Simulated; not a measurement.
Input:

Input:
```yaml
crystal:
  lattice:
    - [5.2133687577, 0.0, 0.0]
    - [0.0, 5.0148863003, 0.0]
    - [0.0, 0.0, 5.0297458363]
  atoms:
    - { symbol: Zr, position: [0.9684779462, 0.7322278665, 0.7534713692] }
    - { symbol: Zr, position: [0.0315220538, 0.2677721335, 0.2534713692] }
    - { symbol: Zr, position: [0.4684779462, 0.2677721335, 0.7534713692] }
    - { symbol: Zr, position: [0.5315220538, 0.7322278665, 0.2534713692] }
    - { symbol: O, position: [0.631907179, 0.9281593452, 0.8901037833] }
    - { symbol: O, position: [0.368092821, 0.0718406548, 0.3901037833] }
    - { symbol: O, position: [0.131907179, 0.0718406548, 0.8901037833] }
    - { symbol: O, position: [0.868092821, 0.9281593452, 0.3901037833] }
    - { symbol: O, position: [0.7657045465, 0.460462844, 0.0004248474] }
    - { symbol: O, position: [0.2342954535, 0.539537156, 0.5004248474] }
    - { symbol: O, position: [0.2657045465, 0.539537156, 0.0004248474] }
    - { symbol: O, position: [0.7342954535, 0.460462844, 0.5004248474] }
kpoints:
  mp_grid: { grid: [6, 6, 6] }
basis: { xc_grid: 2 }
hamiltonian:
  xc: lda
  pseudopotentials: { kind: paw }
scf:
  occupations: { method: gaussian, width: 0.01 }
relax:
  f_tol: 0.002
  max_steps: 60
  cell: { stress_tol: 0.03 }
output: { eigenvalues: true }
```

Output (shortened):

```
Pseudopotential: Zr, paw, valence charge 12
Pseudopotential: O, paw, valence charge 6
Functional definition: SPW92
Crystal: 12 atoms, lattice volume = 131.500 Å³
Basis set: ecut = 420 eV, 2569 PW (Γ), exchange–correlation on 72×72×72 points (8 copies of the dense FFT grid, shifted against one another)
Bands: 60, of which v1, the nominal top of the filled ones, is band 48 counted from 1 (47 counted from 0)
Symmetry: 4 space group operations
Space group: Pca21 (ITA 29), of the structure as read, at distance tolerance 5.1e-5 Å
k-points: 64 of 216 (time reversal used)
SCF iter   1: F=—  HF=-20774.526228 eV  |F-HF|=—  |Δ(HF+E_count)|=         —  Δρ=1.89e-2  dr2=4.14e-1  ethr=1.77e-3  ⟨swp⟩=5.3  Hψ=14386  notcnv=0  defer=22
preconditioner: auto → Resta (q_TF=auto, 2.589 Å⁻¹)
SCF iter   2: F=—  HF=-20774.430634 eV  |F-HF|=—  |Δ(HF+E_count)|=   9.56e-2  Δρ=5.93e-3  dr2=1.99e-2  ethr=4.31e-4  ⟨swp⟩=2.0  Hψ=6769  notcnv=0  defer=330
SCF iter   3: F=—  HF=-20774.425839 eV  |F-HF|=—  |Δ(HF+E_count)|=   4.80e-3  Δρ=2.61e-3  dr2=4.70e-3  ethr=2.07e-5  ⟨swp⟩=2.0  Hψ=5948  notcnv=0  defer=330
SCF iter   4: F=—  HF=-20774.424581 eV  |F-HF|=—  |Δ(HF+E_count)|=   1.26e-3  Δρ=3.90e-4  dr2=1.64e-4  ethr=4.90e-6  ⟨swp⟩=3.0  Hψ=6068  notcnv=0  defer=330
SCF iter   5: F=—  HF=-20774.424566 eV  |F-HF|=—  |Δ(HF+E_count)|=   1.58e-5  Δρ=2.38e-4  dr2=6.84e-5  ethr=1.71e-7  ⟨swp⟩=2.0  Hψ=5385  notcnv=0  defer=330
SCF iter   6: F=—  HF=-20774.424555 eV  |F-HF|=—  |Δ(HF+E_count)|=   1.02e-5  Δρ=3.19e-5  dr2=9.12e-7  ethr=7.12e-8  ⟨swp⟩=2.0  Hψ=5300  notcnv=0  defer=330
SCF iter   7: F=-20774.424556 eV  HF=-20774.424556 eV  |F-HF|=1.46e-8  |Δ(HF+E_count)|=   1.62e-7  Δρ=7.25e-6  dr2=4.87e-8  ethr=1.04e-10  ⟨swp⟩=10.5  Hψ=16778  notcnv=0
SCF 1 converged in 7 iterations: F = -20774.424556 eV  dr2 = 4.87e-8
relax step   1: F+E_penalty+E_count = -20774.42455561 eV  Δ(F+E_penalty+E_count) = +0.000e0 eV  max|allowed force component| = 2.491e-3 eV/Å  Δτ_max = 0.0000 Å  P = -0.009 GPa  Ω = 131.500 Å³  (7 SCF iters, dr2 threshold 1.00e-7 eV, accepted)
Crystal: 12 atoms, lattice volume = 131.497 Å³
iter 1 solved again at ethr=4.39e-10 eV; its pass at ethr=3.10e-3 eV (dr2=4.21e-7 eV) is discarded
SCF iter   1: F=—  HF=-20774.424576 eV  |F-HF|=—  |Δ(HF+E_count)|=         —  Δρ=2.64e-5  dr2=4.43e-7  ethr=4.39e-10  ⟨swp⟩=3.0  Hψ=13852  notcnv=0
preconditioner: auto → Resta (q_TF=auto, 2.589 Å⁻¹)
SCF iter   2: F=—  HF=-20774.424576 eV  |F-HF|=—  |Δ(HF+E_count)|=   6.46e-8  Δρ=1.41e-5  dr2=1.36e-7  ethr=4.39e-10  ⟨swp⟩=2.0  Hψ=5890  notcnv=0
SCF iter   3: F=—  HF=-20774.424576 eV  |F-HF|=—  |Δ(HF+E_count)|=   1.18e-8  Δρ=6.33e-6  dr2=4.11e-8  ethr=1.42e-10  ⟨swp⟩=2.0  Hψ=5298  notcnv=0
SCF iter   4: F=—  HF=-20774.424576 eV  |F-HF|=—  |Δ(HF+E_count)|=   9.14e-9  Δρ=8.46e-7  dr2=6.09e-10  ethr=4.28e-11  ⟨swp⟩=2.0  Hψ=5845  notcnv=0
SCF iter   5: F=-20774.424576 eV  HF=-20774.424576 eV  |F-HF|=1.09e-11  |Δ(HF+E_count)|=    0.00e0  Δρ=1.90e-7  dr2=3.76e-11  ethr=1.00e-12  ⟨swp⟩=4.4  Hψ=11780  notcnv=0
SCF 2 converged in 5 iterations: F = -20774.424576 eV  dr2 = 3.76e-11
relax step   2: F+E_penalty+E_count = -20774.42457600 eV  Δ(F+E_penalty+E_count) = -2.040e-5 eV  max|allowed force component| = 1.627e-3 eV/Å  Δτ_max = 0.0003 Å  P = +0.002 GPa  Ω = 131.497 Å³  energy of the carried Pulay correction = +1.796e-5 eV  (5 SCF …
Crystal: 12 atoms, lattice volume = 131.497 Å³
iter 1 solved again at ethr=4.67e-9 eV; its pass at ethr=3.10e-3 eV (dr2=4.48e-6 eV) is discarded
SCF iter   1: F=—  HF=-20774.424523 eV  |F-HF|=—  |Δ(HF+E_count)|=         —  Δρ=1.20e-6  dr2=2.70e-10  ethr=4.67e-9  ⟨swp⟩=4.8  Hψ=28086  notcnv=0
preconditioner: auto → Resta (q_TF=auto, 2.589 Å⁻¹)
SCF iter   2: F=—  HF=-20774.424522 eV  |F-HF|=—  |Δ(HF+E_count)|=   1.96e-7  Δρ=5.99e-7  dr2=7.15e-11  ethr=1.00e-12  ⟨swp⟩=3.0  Hψ=8432  notcnv=0
SCF iter   3: F=-20774.424522 eV  HF=-20774.424522 eV  |F-HF|=7.28e-12  |Δ(HF+E_count)|=  6.18e-11  Δρ=2.21e-7  dr2=1.38e-11  ethr=1.00e-12  ⟨swp⟩=4.8  Hψ=11399  notcnv=0
SCF 3 converged in 3 iterations: F = -20774.424522 eV  dr2 = 1.38e-11
relax step   3: F+E_penalty+E_count = -20774.42452250 eV  Δ(F+E_penalty+E_count) = +5.350e-5 eV  max|allowed force component| = 1.626e-3 eV/Å  Δτ_max = 0.0000 Å  P = +0.001 GPa  Ω = 131.497 Å³  stress off target by 1.81e-2 GPa  SCF on the basis re-selected at …
basis re-selected at this cell: Δ(F+E_penalty+E_count) = +5.350e-5 eV, ΔP =  0.000 GPa vs the last step
the relaxation is at rest under the 4 symmetry operations that the run kept from its start: a minimum is not shown …
SCF converged after 3 iterations
Stability not checked: this state was not tested for a lower state beside it, because too few of the mixer's solves of this state at the end of the SCF gave a …
Free energy (F): -20774.424522 eV
Harris-Foulkes:  -20774.424522 eV  (|F-HF|=7.28e-12)
Internal energy: -20774.424522 eV  (E = F + TS)
E sigma→0 (E₀):  -20774.424522 eV
Fermi energy:    13.285594 eV
--- Per-component energies (eV) ---
  E_band       = -278.799698
  E_kinetic    = 2750.664641
  E_local      = -4646.937415  (includes V_loc(G=0)·N_el)
  E_nonlocal   = 718.418993
  E_hartree    = 1522.593206
  E_xc         = -1233.313873
  E_vxc        = -1523.098902  (∫ρ·V_xc dr)
  E_paw        = -12570.034028  (= ΣΔE_a)
  E_vpaw       = -623.053793  (= ΣTr[D̂ρ^β])
  E_aug_tail   = 0.020312  (compensation charges beyond the density's cutoff)
  E_ewald      = -7318.093333
  E_core_change = 2.256976  (= ΣΔE_core)
  E_smearing   =  0.000000  (= −TS)
  E_closure    = 0.000000  (closes the sum)
  Σ components = -20774.424522   (vs F -20774.424522, Δ=0.00e0)
  [band-id]    e_kinetic+e_local+e_nonlocal+2·e_hartree+e_vxc+e_vpaw+e_augmentation_tail = -278.799753   (vs E_band -278.799698, Δ=-5.48e-5)
--- Forces (eV/Å), atoms counted from 1 ---
  atom   1  Zr    -0.00162566     0.00010421     0.00044900
  atom   2  Zr     0.00162566    -0.00010421     0.00044900
  atom   3  Zr    -0.00162566    -0.00010421     0.00044900
  atom   4  Zr     0.00162566     0.00010421     0.00044900
  atom   5  O      0.00046239     0.00080121    -0.00017611
  atom   6  O     -0.00046239    -0.00080121    -0.00017611
  atom   7  O      0.00046239    -0.00080121    -0.00017611
  atom   8  O     -0.00046239     0.00080121    -0.00017611
  atom   9  O     -0.00038037     0.00055388    -0.00027254
  atom  10  O      0.00038037    -0.00055388    -0.00027254
  atom  11  O     -0.00038037    -0.00055388    -0.00027254
  atom  12  O      0.00038037     0.00055388    -0.00027254
  max |Σ_I F_I| component: 1.40e-6 eV/Å
--- Stress (GPa, compression-positive) ---
       -0.008224       0.000000       0.000000
        0.000000       0.018116       0.000000
        0.000000       0.000000      -0.005908
  P = ⅓ Tr σ = 0.0013 GPa (0.013 kbar)
--- Band table (eV; the first three rows and the last of 64) ---
  k-point 0: bands = ["-35.8995", "-35.8247", "-35.8237", "-35.8191", "-14.6842", "-14.6789", "-14.6650", "-14.1868", "-14.0898", "-14.0786", "-14.0716", "-14.0313", "-14.0081", "-13.8685", "-13.8381", "-13.8207", "-6.2539", "-5.0780", "-4.9087", "-4.8584", …
  k-point 1: bands = ["-35.8941", "-35.8246", "-35.8245", "-35.8237", "-14.6491", "-14.6394", "-14.6362", "-14.2277", "-14.1103", "-14.0896", "-14.0833", "-14.0299", "-13.9836", "-13.8810", "-13.8746", "-13.8507", "-6.1161", "-5.0560", "-4.9085", "-4.8247", …
  k-point 2: bands = ["-35.8794", "-35.8392", "-35.8244", "-35.8239", "-14.5668", "-14.5543", "-14.5223", "-14.3355", "-14.2078", "-14.0923", "-14.0735", "-14.0676", "-13.9637", "-13.9430", "-13.9131", "-13.8825", "-5.7472", "-5.0024", "-4.9162", "-4.8769", …
  k-point 63: bands = ["-35.8416", "-35.8416", "-35.8416", "-35.8416", "-14.6577", "-14.6577", "-14.6577", "-14.6577", "-13.9579", "-13.9579", "-13.9579", "-13.9579", "-13.9043", "-13.9043", "-13.9043", "-13.9043", "-5.2995", "-5.2995", "-5.2995", "-5.2995", …
--- Relaxed structure (2 steps of the walk, 2 accepted, 1 SCFs on fresh bases) ---
  F+E_penalty+E_count = -20774.42452250 eV   max|allowed force component| = 1.626e-3 eV/Å   (the final SCF, on the basis selected at the relaxed cell)
  cell:  # Å, volume = 131.4970 Å³
    - [5.213192988364819, 0.0, 0.0]
    - [0.0, 5.014777735315849, 0.0]
    - [0.0, 0.0, 5.029910183163244]
  atoms:
    - { symbol: Zr, position: [0.9684869836506034, 0.7322275114576534, 0.7534620436136306] }
    - { symbol: Zr, position: [0.0315130163493965, 0.2677724885423466, 0.2534620436136306] }
    - { symbol: Zr, position: [0.46848698365060343, 0.2677724885423466, 0.7534620436136306] }
    - { symbol: Zr, position: [0.5315130163493963, 0.7322275114576534, 0.2534620436136306] }
    - { symbol: O, position: [0.6319464169605714, 0.9281868767698508, 0.8901174965861081] }
    - { symbol: O, position: [0.3680535830394285, 0.0718131232301491, 0.3901174965861082] }
    - { symbol: O, position: [0.13194641696057147, 0.0718131232301491, 0.8901174965861081] }
    - { symbol: O, position: [0.8680535830394284, 0.9281868767698508, 0.3901174965861082] }
    - { symbol: O, position: [0.7656921103012789, 0.4605012236491994, 0.00042045970026106905] }
    - { symbol: O, position: [0.23430788969872093, 0.5394987763508005, 0.500420459700261] }
    - { symbol: O, position: [0.26569211030127904, 0.5394987763508005, 0.00042045970026106905] }
    - { symbol: O, position: [0.7343078896987209, 0.4605012236491994, 0.500420459700261] }
```

Cost: roughly 2.3 core-minutes on shared cores.

Space group Pca2_1. The cell was relaxed with LDA under the symmetry of its start. The run is not spin-polarised. Scalar-relativistic: spin–orbit coupling is off unless named, which matters more the heavier the elements.

Potentials: the later of the program's two PAW sets.

The program is a plane-wave DFT code.
